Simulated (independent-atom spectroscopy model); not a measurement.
Sr₂ZnReO₆: microprobe k-ratios

Material: Sr₂ZnReO₆, density 6.97 g/cm³ (from a cell in the Crystallography Open Database). k-ratios are calculated against notional pure-element standards by Monte Carlo with 8000 tracks; absorption is included, secondary fluorescence is not, and H to Be give no line. Absorption of lines under 1 keV comes from tables that are poor there, so their k-ratios are uncertain by tens of per cent; lines near an edge of the matrix are ill-defined too.

Beam 15 keV at normal incidence, take-off angle 40°.

| line | mass share (%) | k-ratio | k / mass fraction | escaping fraction | mean depth (nm) |
| --- | --- | --- | --- | --- | --- |
| Sr Lα | 33.5 | 0.290 | 0.87 | 0.72 | 250 |
| Zn Kα | 12.5 | 0.130 | 1.04 | 0.99 | 150 |
| Re Mα | 35.6 | 0.300 | 0.84 | 0.73 | 250 |
| O Kα | 18.4 | 0.0698 | 0.38 | 0.20 | 280 |

Run: 0.64 s of CPU time on 1 thread of Intel(R) Xeon(R) Processor @ 2.60GHz (shared host), peak memory 0.87 GiB. The time includes the standards where they had not yet been cached.
